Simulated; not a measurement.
Ga$_{2}$O$_{3}$:
```cif
data_Ga2O3
_chemical_formula_sum 'Ga2 O3'
_space_group_name_H-M_alt 'P-3m1'
_space_group_IT_number 164
_space_group_name_Hall '-P 3 2"'
_cell_length_a 2.99335
_cell_length_b 2.99335
_cell_length_c 6.96967
_cell_angle_alpha 90.000
_cell_angle_beta 90.000
_cell_angle_gamma 120.000
loop_
_atom_site_label
_atom_site_type_symbol
_atom_site_symmetry_multiplicity
_atom_site_Wyckoff_symbol
_atom_site_fract_x
_atom_site_fract_y
_atom_site_fract_z
_atom_site_occupancy
Ga1 Ga 2 d 0.33333 0.66667 0.20015 1
O1 O 1 a 0.00000 0.00000 0.00000 1
O2 O 2 d 0.66667 0.33333 0.30498 1
```

Relaxed with PBEsol.

Q: Give the optical modes at the zone centre with their infrared activity from DFPT, plane-wave PAW PBEsol.

A: Transverse frequencies, without the LO–TO term; a row sums one degenerate level.

| ω (cm⁻¹) | degeneracy | IR ((D/Å)²/amu) | activity | symmetry |
|---|---|---|---|---|
| 86i | 2 | 25.51 | IR | Eu |
| 72 | 2 | 0.00 | IR-inactive | Eg |
| 205 | 1 | 0.00 | IR-inactive | A1g |
| 396 | 1 | 11.74 | IR | A2u |
| 532 | 1 | 0.00 | IR-inactive | A1g |
| 532 | 1 | 0.34 | IR | A2u |
| 537 | 2 | 34.23 | IR | Eu |
| 540 | 2 | 0.00 | IR-inactive | Eg |

Q: How high does the top mode go among those that the LO–TO term moves?

A: 699 cm⁻¹ for q along x, 699 cm⁻¹ for q along y, 561 cm⁻¹ for q along z.

The cell is a constructed one: a structure type filled with these elements; neither database checked (COD, Materials Project) lists it. It is not the phase usual at ambient conditions (space group No. 12, 167). Symmetry was held in the PBEsol relaxation. At this level the phase is dynamically unstable (imaginary phonons).

Potentials: the earlier of the program's two PAW sets. The files were generated under PBE; for other functionals the program regenerates the frozen cores, and for LDA and PBEsol the local potential too.
